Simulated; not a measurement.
A run. Input:

Input:
```yaml
crystal:
  lattice:
    - [0.0, 1.7591737432, 1.7591737432]
    - [1.7591737432, 0.0, 1.7591737432]
    - [1.7591737432, 1.7591737432, 0.0]
  atoms:
    - { symbol: Cu, position: [0.0, 0.0, 0.0] }
kpoints:
  mp_grid: { grid: [20, 20, 20] }
  band_path:
    path:
      - [[0.0, 0.0, 0.0], [0.5, 0.0, 0.5], [0.625, 0.25, 0.625]]  # Γ-X-U
      - [[0.375, 0.375, 0.75], [0.0, 0.0, 0.0], [0.5, 0.5, 0.5], [0.5, 0.25, 0.75], [0.5, 0.0, 0.5]]  # K-Γ-L-W-X
    npoints: 18
basis: { xc_grid: 2 }
hamiltonian:
  xc: lda
  pseudopotentials: { kind: paw }
scf:
  n_extra_bands: 8
  convergence: { dr2_threshold: 0.0000000001 }
  occupations: { method: gaussian, width: 0.1 }
checkpoint: { write: metal.run }
output:
  forces: true
  stress: true
  eigenvalues: true
  cutoff_correction: 700 eV
  dos:
    e_range: [-15.0, 12.0]
    de: 0.05
    nscf_kmesh: { grid: [30, 30, 30] }
    projected: { site_lists: { cell: [Cu] } }
```

Output (shortened):

```
Pseudopotential: Cu, paw, valence charge 19
Functional definition: SPW92
Crystal: 1 atoms, lattice volume = 10.888 Å³
Basis set: ecut = 420 eV, 181 PW (Γ), exchange–correlation on 36×36×36 points (8 copies of the dense FFT grid, shifted against one another)
Bands: 18, of which v1, the nominal top of the filled ones, is band 10 counted from 1 (9 counted from 0)
Symmetry: 48 space group operations
Space group: Fm-3m (ITA 225), of the structure as read, at distance tolerance 2.2e-5 Å
k-points: 256 of 8000
SCF iter   1: F=—  HF=-6555.729412 eV  |F-HF|=—  |Δ(HF+E_count)|=         —  Δρ=2.24e-2  dr2=2.36e-2  ethr=1.77e-3  ⟨swp⟩=5.1  Hψ=22984  notcnv=0  defer=27
preconditioner: auto → none
SCF iter   2: F=—  HF=-6555.722670 eV  |F-HF|=—  |Δ(HF+E_count)|=   6.74e-3  Δρ=1.89e-3  dr2=2.98e-4  ethr=1.24e-4  ⟨swp⟩=2.9  Hψ=9109  notcnv=0  defer=702
SCF iter   3: F=—  HF=-6555.722618 eV  |F-HF|=—  |Δ(HF+E_count)|=   5.18e-5  Δρ=1.42e-3  dr2=5.85e-5  ethr=1.57e-6  ⟨swp⟩=2.2  Hψ=5200  notcnv=0  defer=702
SCF iter   4: F=—  HF=-6555.722645 eV  |F-HF|=—  |Δ(HF+E_count)|=   2.64e-5  Δρ=2.87e-5  dr2=2.17e-8  ethr=3.08e-7  ⟨swp⟩=1.0  Hψ=3774  notcnv=0  defer=702
SCF iter   5: F=—  HF=-6555.722645 eV  |F-HF|=—  |Δ(HF+E_count)|=   2.09e-7  Δρ=3.81e-6  dr2=3.01e-10  ethr=1.14e-10  ⟨swp⟩=2.0  Hψ=6211  notcnv=0  defer=702
SCF iter   6: F=-6555.722645 eV  HF=-6555.722645 eV  |F-HF|=4.55e-12  |Δ(HF+E_count)|=  2.29e-10  Δρ=2.84e-7  dr2=2.30e-12  ethr=1.00e-12  ⟨swp⟩=7.8  Hψ=18549  notcnv=0
SCF 1 converged in 6 iterations: F = -6555.722645 eV  dr2 = 2.30e-12
NSCF: frozen V_eff on 110 k-points
NSCF: frozen V_eff on 752 k-points
SCF converged after 6 iterations
Free energy (F): -6555.722645 eV
Harris-Foulkes:  -6555.722645 eV  (|F-HF|=4.55e-12)
Internal energy: -6555.721349 eV  (E = F + TS)
E sigma→0 (E₀):  -6555.721997 eV
Entropy (-TS):   -0.001295 eV (-1.295 meV/atom)
Estimated correction to a cutoff of 700 eV: -0.002197 eV
Fermi energy:    18.132329 eV
--- Per-component energies (eV) ---
  E_band       = -333.772386
  E_kinetic    = 301.593563
  E_local      = -3901.960523  (includes V_loc(G=0)·N_el)
  E_nonlocal   = 393.376451
  E_hartree    = 1720.070256
  E_xc         = -89.916947
  E_vxc        = -116.629372  (∫ρ·V_xc dr)
  E_paw        = -1592.323514  (= ΣΔE_a)
  E_vpaw       = -450.293197  (= ΣTr[D̂ρ^β])
  E_aug_tail   = 0.000270  (compensation charges beyond the density's cutoff)
  E_ewald      = -3387.010566
  E_core_change = 0.449660  (= ΣΔE_core)
  E_smearing   = -0.001295  (= −TS)
  E_closure    =  0.000000  (closes the sum)
  Σ components = -6555.722645   (vs F -6555.722645, Δ=0.00e0)
  [band-id]    e_kinetic+e_local+e_nonlocal+2·e_hartree+e_vxc+e_vpaw+e_augmentation_tail = -333.772295   (vs E_band -333.772386, Δ=9.08e-5)
--- Forces (eV/Å), atoms counted from 1 ---
  atom   1  Cu     0.00000000     0.00000000     0.00000000
  max |Σ_I F_I| component: 0.0 eV/Å
--- Stress (GPa, compression-positive) ---
       -0.000191       0.000000       0.000000
        0.000000      -0.000191       0.000000
        0.000000       0.000000      -0.000191
  P = ⅓ Tr σ = -0.0002 GPa (-0.002 kbar)
--- Band table (eV; the first three rows and the last of 256) ---
  k-point 0: bands = ["-93.7992", "-51.5301", "-51.5301", "-51.5301", "8.0902", "14.8455", "14.8455", "14.8455", "15.8088", "15.8088", "41.5159", "44.4519", "44.4519", "44.4519", "47.0913", "47.0913", "47.0913", "51.0636"]
  k-point 1: bands = ["-93.7987", "-51.5339", "-51.5307", "-51.5307", "8.1871", "14.8229", "14.8657", "14.8657", "15.8005", "15.8005", "41.0609", "43.1580", "44.1465", "44.1465", "47.5246", "47.5246", "48.3023", "51.5435"]
  k-point 2: bands = ["-93.7972", "-51.5448", "-51.5323", "-51.5323", "8.4751", "14.7599", "14.9196", "14.9196", "15.7819", "15.7819", "39.0910", "42.3912", "43.5485", "43.5485", "48.4804", "48.4804", "48.9343", "53.1538"]
  k-point 255: bands = ["-93.7712", "-51.6310", "-51.6310", "-51.5887", "13.5693", "14.2563", "14.2563", "15.7553", "16.6242", "24.6371", "24.6371", "26.9198", "27.5499", "47.5336", "47.5336", "48.9065", "53.9865", "67.0534"]
```

Cost: roughly 10 core-seconds on shared cores.

The cell was relaxed with LDA under the symmetry of its start. No spin polarisation was allowed.

Potentials: the later of the program's two PAW sets.

The program is a plane-wave DFT code.
